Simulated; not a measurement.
# GaB3As4 and its competing phases

Computed with an electronic-structure code, DFT PBE, scalar-relativistic, plane waves, PAW. All cells share a 420 eV cutoff and Γ-centred k meshes spaced at most about 0.3 Å⁻¹ (2π included). No spin polarisation.

The zero of energy is the elements' standard structures at the same level; no fitted shifts are applied.

All energies are static (0 K, no zero-point motion). The reference form of As is held partly by dispersion forces, which this level lacks.

The competitors are the elements and 4 reference phases of this chemical system (from databases or known types: B6As, BAs, Ga3As, GaAs), relaxed at the same level; other known phases may be missing.

The candidate was reached from: Ga and B ordered on zinc blende sites.

```
Ga B As
1.0
     3.53405    0.00000    0.00000
     0.00000    3.53405    0.00000
     0.00000    0.00000   10.27300
Ga B As
1 3 4
Cartesian
  1.7670 1.7670 0.0000
  0.0000 0.0000 7.5015
  0.0000 0.0000 2.7715
  1.7670 1.7670 5.1365
  1.7670 0.0000 8.6662
  0.0000 1.7670 1.6068
  1.7670 0.0000 3.9556
  0.0000 1.7670 6.3173
```

Question: Into what would it decompose?

Answer: Its formation energy is 0.026 eV/atom. The lowest competing mixture at this composition is this:

```json
{"phase": "As", "space group": "-", "source": "element", "share of atoms": "0.3125", "ΔE_f (eV/atom)": "-0.0005"}
{"phase": "B6As", "space group": "R-3m (No. 166)", "source": "Materials Project", "share of atoms": "0.4375", "ΔE_f (eV/atom)": "-0.174"}
{"phase": "GaAs", "space group": "F-43m (No. 216)", "source": "COD", "share of atoms": "0.2500", "ΔE_f (eV/atom)": "-0.352"}
```

The lowest database cell of As (-0.0005) lies slightly below the reference, hence the non-zero entry.

The mixture lies at -0.164 eV/atom, and the candidate lies 190 meV/atom above it. The candidate matches no cell in the subsets of the Crystallography Open Database and the Materials Project at hand. It is metastable at best. Whether it is a true minimum wasn't tested by phonons.
